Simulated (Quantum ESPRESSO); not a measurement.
Field gradients of NaBH4 from the PAW reconstruction of the field gradient on a scalar-relativistic PBE ground state (a modified build of Quantum ESPRESSO, JTH datasets), 30 Ha, k-mesh 7×7×7 through Γ:

```xyz
6
Lattice="0.0000 3.0191 3.0191 3.0191 0.0000 3.0191 3.0191 3.0191 0.0000" Properties=species:S:1:pos:R:3 pbc="T T T"
Na     0.0000     0.0000     0.0000
B      3.0191     3.0191     3.0191
H      2.3167     3.7216     2.3167
H      3.7216     3.7216     3.7216
H      3.7216     2.3167     2.3167
H      2.3167     2.3167     3.7216
```
The cell comes from the Materials Project (a computed structure). It is NaBH4 in F-43m; whether this form has been observed was not checked. Stability against distortions was not tested.

Vzz is the sum of three terms, each taken along its main axis: the smooth valence density, the ions (nucleus and frozen core) with the augmentation charges of all other spheres, and the all-electron minus smooth density in the atom's own sphere. The split hangs on the datasets.  Cores are frozen. Against all-electron runs on small test molecules, this scheme's |Vzz| missed by −3 to +1 % on H.

| site | smooth valence density | ions and other spheres | own sphere | Vzz (a.u.) |
|---|---|---|---|---|
| H (atoms 3, 4, 5, 6) | -0.294 | 0.479 | (withheld) | (withheld) |

Task: Complete the blanks.

Result: 
- H (atoms 3, 4, 5, 6), own sphere: -0.001
- H (atoms 3, 4, 5, 6), Vzz (a.u.): 0.184
